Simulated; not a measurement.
**Several inputs for MoS2 with phosphorus replacing Mo**

Cell: a supercell of MoS2 (space group P6_3/mmc) built from a COD entry, with all atoms left at the host's positions.

Space group P-6m2 (No. 187); a = 9.5070, c = 12.3240 Å, γ = 120.00°.

```
site  Wyckoff  site symmetry       x       y       z
   P       1a           -6m2  0.0000  0.0000  0.0000
 Mo2       6l            m..  0.0000  0.3333  0.0000
 Mo6       1c           -6m2  0.3333  0.6667  0.0000
 Mo8       1e           -6m2  0.6667  0.3333  0.0000
Mo10       3k            mm2  0.1111  0.8889  0.5000
Mo12       3k            mm2  0.1111  0.5556  0.5000
Mo14       3k            mm2  0.4444  0.2222  0.5000
 S19       2g            3m.  0.0000  0.0000  0.3730
 S20      12o              1  0.0000  0.3333  0.3730
 S24       2h            3m.  0.3333  0.6667  0.3730
 S26       2i            3m.  0.6667  0.3333  0.3730
 S28       6n            .m.  0.1111  0.8889  0.8730
 S30       6n            .m.  0.1111  0.5556  0.8730
 S32       6n            .m.  0.4444  0.2222  0.8730
```

One atom of each set is listed.

Reference run. Level of theory: DFT, PBE, plane waves and PAW, scalar-relativistic, 420 eV cutoff, Γ-centred 3×3×2 k-points, Fermi–Dirac smearing 0.01 eV, cell charge +1.

It gives V_zz (10²¹ V/m²) P -1.29 (η 0.00), Mo2 -8.75 (η 0.27), S32 -5.54 (η 0.01), among others. Each of these runs changes the input as listed (caps on SCF iterations aside):

A. scf.occupations.method: fermi_dirac → cold
B. scf.occupations.width: 0.01 → 0.15; total_charge: 1 → 0

Question: How does each run end, and how far do the gradients move?

Answer: 

```json
{"run": "A", "P V_zz (η)": "-1.30 (0.00)", "Mo2 V_zz (η)": "-8.76 (0.28)", "S32 V_zz (η)": "-5.56 (0.02)", "largest change of a gradient tensor, all atoms": "0.05", "note": "converged"}
{"run": "B", "P V_zz (η)": "-1.20 (0.00)", "Mo2 V_zz (η)": "-7.84 (0.26)", "S32 V_zz (η)": "-5.26 (0.02)", "largest change of a gradient tensor, all atoms": "1.75", "note": "converged; neutral cell; odd number of electrons without spin polarisation"}
```

Run B moves them most, on Mo2 (V_zz from -8.75 to -7.84); against its own size the tensor moves most on S28 among sites above 0.3 (by 0.97, V_zz from -4.75 to -4.23).

Run B changes scf.occupations, total_charge together, so the table can't tell their shares apart.

On the reference run: The run isn't spin-polarised, and a state with spin may lie lower. The defect repeats with the cell of 54 atoms, so it feels its images: sites between two images don't show the values beside a lone defect, and zeros or small values of η there can come from the images' arrangement. Mo and S carry a gradient in the pure host already, so the values there aren't the defect's effect alone. A uniform background compensates the cell's charge. The defect cell has no gap above 0.1 eV on its mesh, so the values can hang on the smearing and the k-mesh. Without spin–orbit coupling (the program notes it for Mo) the gradients can shift by some per cent, and by up to a factor of two, as the program warns. The neighbours have not yet relaxed around the defect (largest force 0.85 eV/Å), so a real crystal will differ.

Cost: 3 timed runs behind this (inputs of 54 atoms) took 1.8 to 2.2 min of wall time each, on 4 threads of Arm Neoverse V1. Launch command: `dft run input.yaml --threads 4 --pin off --max-ram 8192MiB --backend cpu --events-out ev --progress --plain --runs-dir out`. The machines were shared, so the times are rough. The program was a development build.
